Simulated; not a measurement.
A starting guess for GeMo:

```
CELL_PARAMETERS angstrom
      3.66000     0.00000     0.00000
     -1.83000     3.16965     0.00000
      0.00000     0.00000    12.34746
ATOMIC_POSITIONS crystal
  Mo 0.33333 0.66667 0.12500
  Mo 0.66667 0.33333 0.62500
  Mo 0.66667 0.33333 0.87500
  Mo 0.33333 0.66667 0.37500
  Ge 0.00000 0.00000 0.00000
  Ge 0.00000 0.00000 0.50000
  Ge 0.33333 0.66667 0.75000
  Ge 0.66667 0.33333 0.25000
```

Task: What pressure and largest force component does PBEsol in a plane-wave PAW code find here?

Result: -12.6 GPa and 0.80 eV/Å.

Task: Cell and atoms are relaxed under the start's symmetry. What changes?

Result: The volume shrinks by 15.0 % and the energy changes by -276 meV/atom; space group P6_3/mmc. Structure at the end of this first relaxation, on a coarse k-mesh:
```
CELL_PARAMETERS angstrom
      2.97447     0.00000     0.00000
     -1.48724     2.57597     0.00000
      0.00000     0.00000    15.89590
ATOMIC_POSITIONS crystal
  Mo 0.33333 0.66667 0.12667
  Mo 0.66667 0.33333 0.62667
  Mo 0.66667 0.33333 0.87333
  Mo 0.33333 0.66667 0.37333
  Ge 0.00000 0.00000 0.00000
  Ge 0.00000 0.00000 0.50000
  Ge 0.33333 0.66667 0.75000
  Ge 0.66667 0.33333 0.25000
```

The cell is a constructed one: a structure type filled with these elements; neither database checked (COD, Materials Project) lists it. Its standing as an ambient phase is unchecked. Symmetry was held in the PBEsol relaxation; whether a distortion lowers the energy is not shown. No spin polarisation was allowed.

Potentials: the later of the program's two PAW sets.
